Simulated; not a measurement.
Here is the system:

Ta2N:
```cif
data_NTa2
_chemical_formula_sum 'N1 Ta2'
_space_group_name_H-M_alt 'P 1'
_space_group_IT_number 1
_cell_length_a 3.07536
_cell_length_b 3.07536
_cell_length_c 4.83193
_cell_angle_alpha 90.000
_cell_angle_beta 90.000
_cell_angle_gamma 120.000
loop_
_space_group_symop_operation_xyz
  'x, y, z'
loop_
_atom_site_label
_atom_site_type_symbol
_atom_site_fract_x
_atom_site_fract_y
_atom_site_fract_z
_atom_site_occupancy
N1 N 0.00000 0.00000 0.00000 1
Ta1 Ta 0.33333 0.66667 0.25398 1
Ta2 Ta 0.66667 0.33333 0.74602 1
```

This is the PBEsol-relaxed structure.

Problem. All from PBEsol (plane waves, PAW), unless another level is named. Predict the electronic character.

Solution. metallic (no gap).

Problem. And the formation energy from the elements (no fitted shifts)?

Solution. -0.94 eV/atom.

Problem. Give the density of states at the Fermi level.

Solution. 0.34 states/eV per atom (mean over ±0.08 eV).

Problem. And the gap with spin–orbit coupling?

Solution. none (metallic).

Space group P-3m1 (anti-CdI2 type). Symmetry was held in the PBEsol relaxation. The run is not spin-polarised. The volume moved by 17 % from the start of the relaxation. With an odd number of electrons in the cell and no spin polarisation, the count alone makes it a metal. The references are the lowest solids computed at this level, not always the standard phases (solids in place of the gases). Spin–orbit coupling is left out wherever it is not named.

Potentials: the later of the program's two PAW sets.
